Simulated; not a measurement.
According to DFT-PBEsol with PAW potentials, HfSiO in the tetragonal phase (P4/nmm; Hf on 2c, Si on 2a, O on 2c) relaxes to a = 3.270 Å, c = 7.176 Å. Against the elements it lies at -170 kJ/mol of atoms, with no fitted shifts.

Electronic character: metallic (no gap).

An equation-of-state fit gives a bulk modulus of 186 GPa.

The start of the workflow was typed in or built on a structure type; neither database checked (COD, Materials Project) lists it. Whether it is the stable phase at ambient conditions was not checked. Symmetry was held in the PBEsol relaxation; whether a distortion lowers the energy is not shown. No spin polarisation was allowed. The references are the lowest solids computed at this level, not always the standard phases (solids in place of the gases). Scalar-relativistic: spin–orbit coupling is off unless named, which matters more the heavier the elements.

Potentials: the earlier of the program's two PAW sets. The files were generated under PBE; for other functionals the program regenerates the frozen cores, and for LDA and PBEsol the local potential too.
